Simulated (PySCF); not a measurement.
## Data sheet of H4Si2 (SMILES [SiH][SiH3])

**Molecular properties.** Highest occupied level: -8.82 eV (HF/def2-TZVPD, PySCF) [1]. Highest occupied level: -5.68 eV (PBE/def2-TZVPD, PySCF) [2]. Highest occupied level: -5.71 eV (PBE/def2-TZVPD, PySCF) [1]. Highest occupied level: -6.64 eV (PBE0/def2-TZVPD, PySCF) [2]. Orbital gap: 8.68 eV (HF/def2-TZVPD, PySCF) [1]. Orbital gap: 1.46 eV (PBE/def2-TZVPD, PySCF) [1]. Orbital gap: 1.42 eV (PBE/def2-TZVPD, PySCF) [2]. Orbital gap: 3.26 eV (PBE0/def2-TZVPD, PySCF) [2].

[1] gas phase, geometry PBE0-D3(BJ)/def2-TZVP. [2] gas phase, geometry ωB97X-D3(BJ)/def2-TZVP.

Read each number with its level of theory.
